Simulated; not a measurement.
Question: TeMo (CsCl type, space group No. 221) is relaxed with DFT-PBEsol with PAW potentials. What lattice parameters of the conventional cell result?

Answer: a = 3.295 Å.

Question: Is it a metal or does it have a gap at this level?

Answer: No gap at this level.

Space group Pm-3m (CsCl type). The start of the workflow was typed in or built on a structure type; neither database checked (COD, Materials Project) lists it. Its standing as an ambient phase is unchecked. The cell was relaxed with PBEsol under the symmetry of its start; of distortions, only those at the zone centre were tested. The run is not spin-polarised. Its formation energy is positive at this level, so the cell may be metastable or incomplete. Spin–orbit coupling is left out wherever it is not named.

Potentials: the earlier of the program's two PAW sets. The files were generated under PBE; for other functionals the program regenerates the frozen cores, and for LDA and PBEsol the local potential too.
